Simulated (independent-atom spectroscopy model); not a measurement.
Simulated ion backscattering from a thin film (Rutherford cross sections with L'Ecuyer screening, mean atomic weights, no energy loss or resonances); ideal resolution, and atoms about as light as the ion give no peak. Conditions: 2 MeV ⁴He ions, scattering angle 150°.

Q: Which composition gives this spectrum?

| energy (keV) | relative intensity |
| --- | --- |
| 1552 | 43.4 |
| 1628 | 61.0 |
| 1798 | 100.0 |

In this model the signal per atom, relative to the largest, is 0.217 for the peak at 1552, 0.305 for the peak at 1628, 1.00 for the peak at 1798.

A. Ce₃CoGe₂
B. CeCo₂Ge₂
C. CeCoGe
D. CeCo₉Ge₄

A: B. Assignments: 1552 Co, 1628 Ge, 1798 Ce. Intensity over signal per atom gives Co 43.4/0.217 ≈ 200, Ge 61.0/0.305 ≈ 200, Ce 100.0/1.00 ≈ 100, in the ratio 2 : 2 : 1.
